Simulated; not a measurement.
# fluorite-structured GdTe2

Computed with an electronic-structure code (plane waves, PAW, 420 eV cutoff): PBE, scalar-relativistic, collinear spin, Γ-centred 8×8×8 mesh, 0.05 eV Gaussian smearing. The datasets are the program's generated set soft_2.

```
Gd Te
1.0
     0.00000    3.72593    3.72593
     3.72593    0.00000    3.72593
     3.72593    3.72593    0.00000
Gd Te
1 2
Cartesian
  0.0000 0.0000 0.0000
  1.8630 1.8630 1.8630
  5.5889 5.5889 5.5889
```

The cell came from substitution into a structure type; whether the compound takes it is for experiment to say.

Magnetic state: ferromagnetic, site spin moments Gd 6.93 μB.

The cell above was scaled in volume, its shape and atoms being fixed by the lattice's symmetry. Energies are counted from the cell above.

Cell and atoms are those of this level's equilibrium.

```
V (Å³/atom)  ΔE (meV/atom)  P from the stress (GPa)
     32.587          15.77                     2.82
     33.104           8.08                     1.97
     33.794           1.93                     0.93
     34.484           0.00                     0.00
     35.173           1.89                    -0.84
     35.863           7.21                    -1.60
     36.898          20.89                    -2.59
     37.932          40.51                    -3.44
```

Problem. Do the energies and the pressures agree? Compare −ΔE/ΔV between neighbouring points (1 meV/Å³ = 0.1602 GPa) with the mean of their pressures.

Solution. 
```tsv
interval (Å³/atom)	−ΔE/ΔV (GPa)	mean P (GPa)
32.59 to 33.10	2.4	2.4
33.10 to 33.79	1.4	1.4
33.79 to 34.48	0.4	0.5
34.48 to 35.17	-0.4	-0.4
35.17 to 35.86	-1.2	-1.2
35.86 to 36.90	-2.1	-2.1
36.90 to 37.93	-3.0	-3.0
```
They differ by 0.02 GPa at most.

Problem. What do the two routes give for V0, B0 and B0′?

Solution. A third-order Birch–Murnaghan fit of the energies: V0 = 34.47 Å³/atom, B0 = 44 GPa, B0′ = 4.3. A polynomial of P in ln V, with B = −dP/d ln V at P = 0: V0 = 34.48 Å³/atom, B0 = 44 GPa, B0′ = 4.2.

B0·V0 = 44.3 GPa × 34.47 Å³ = 9.53 eV/atom sets the scale: near the minimum ΔE ≈ ½ B0 V0 x², with x = V/V0 − 1, and a pressure of 0.4 GPa squeezes the volume by about 1 %. At the ends of the curve: x = −5.5 % predicts 14.3 meV/atom and the run gives 15.8; x = +10.0 % predicts 47.9 meV/atom and the run gives 40.5. Compression costs more and expansion less than the parabola says, since the crystal stiffens as it shrinks; B0′ measures that.

Without a U the 4f levels of Gd lie too near the Fermi level, so their share of the states there, and what hangs on it, is overstated. No spin–orbit coupling, a notable omission for heavy elements. Site moments are of spin, integrated over atomic spheres. The run is a metal.

Cost: 8 of the runs behind this (inputs of 3 atoms) took 17 to 58 s of wall time each (median 20 s), on 2 threads (processor not recorded). Launch command: `dft run input.yaml --threads 2 --pin off --max-ram 2662MiB --backend cpu --events-out ev --progress --plain --runs-dir out`. The program was a development build.
